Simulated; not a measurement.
ReW (L1₀ or tetragonal B2), relaxed with PBE (plane waves, PAW): a = b = 2.829 Å, c = 3.917 Å, α = β = γ = 90.00°.

```
Quantity              Result
--------------------  ------
ΔH_f (eV/atom)          0.22
B₀ by P(V) fit (GPa)     321
```

Q: The same phase is relaxed and computed with r²SCAN in the same code. What are the cell and these values now?

A: a = b = 2.819 Å, c = 3.883 Å, α = β = γ = 90.00°.

* **ΔH_f (eV/atom)**: 0.25
* **B₀ by P(V) fit (GPa)**: 340

Constructed cells (a structure type filled with these elements, in neither database checked): ReW, L1₀ or tetragonal B2. All cells were relaxed under the symmetry of their starts (and spin orders); stability against distortions was not tested throughout. Named crystals with no word on spin ran without spin polarisation. Scalar-relativistic: spin–orbit coupling is off unless named, which matters more the heavier the elements.

Potentials: the earlier of the program's two PAW sets. The files were generated under PBE; for other functionals the program regenerates the frozen cores, and for LDA and PBEsol the local potential too.

The program is a plane-wave DFT code.

Formation energies count from the lowest solids of the elements computed at the same level, not from gases.
